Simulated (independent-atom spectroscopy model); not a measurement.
X-ray reflectivity of GaAs / InP

Simulated: specular X-ray reflectivity by Parratt recursion with Névot-Croce roughness and Henke factors; no beam divergence or background; θ is the grazing angle of incidence, not 2θ. Photon energy 8047.8 eV; layers from the top.

| layer | density (g/cm³) | thickness (nm) | roughness of its top (nm) |
| --- | --- | --- | --- |
| GaAs | 5.05 | 4.08 | 0.41 |
| InP | 4.81 | substrate | 0.58 |

```csv
θ (°),log₁₀ R
0.1,-0.01
0.15,-0.02
0.2,-0.03
0.25,-0.07
0.3,-0.29
0.35,-0.93
0.4,-1.32
0.45,-1.63
0.5,-1.88
0.55,-2.10
0.6,-2.30
0.65,-2.49
0.7,-2.66
0.75,-2.82
0.8,-2.96
0.85,-3.09
0.9,-3.21
0.95,-3.32
1,-3.42
1.05,-3.52
1.1,-3.61
1.15,-3.69
1.2,-3.77
1.25,-3.85
1.3,-3.94
1.35,-4.02
1.4,-4.10
1.45,-4.19
1.5,-4.27
1.55,-4.36
1.6,-4.44
1.65,-4.53
1.7,-4.62
1.75,-4.70
1.8,-4.79
1.85,-4.87
1.9,-4.94
1.95,-5.02
2,-5.09
2.05,-5.16
```

The reflectivity stays below one half from 0.35° on. Away from its ends the grid shows no minima deeper than 0.02 in log₁₀ R, and log₁₀ R is -5.2 at 2.05°.
